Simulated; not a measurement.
Consider the following.

N:
```
N
1.0
    4.08863     0.00000     0.00000
    0.00000     4.08863     0.00000
    0.00000     0.00000     5.33865
N
4
Cartesian
  3.69914   3.69914   0.00000
  0.38949   0.38949   0.00000
  2.43380   1.65483   2.66933
  1.65483   2.43380   2.66933
```

This is the PBE+D3(BJ)-relaxed structure. x, y and z are the axes in which the lattice vectors are written.

### Question
All from the unnamed program at the PBE+D3(BJ) level (PAW), unless another level is named. Predict the Hill bulk and shear moduli.

### Answer
2.8 and 0.5 GPa.

### Question
Next, the elastic constants (relaxed ions, GPa)?

### Answer
C11 = 3.8, C12 = 2.2, C13 = 2.2, C33 = 4.7, C44 = 0.2, C66 = 1.1.

Space group P4_2/mnm. The first step of the workflow began from a Materials Project structure, measured or hypothetical; the Crystallography Open Database copy checked does not list it. It is not the usual solid phase (space group No. 205). The cell was relaxed with PBE+D3(BJ) under the symmetry of its start; whether a distortion lowers the energy is not shown. The substance is a gas or liquid at ambient conditions.

Potentials: the later of the program's two PAW sets.
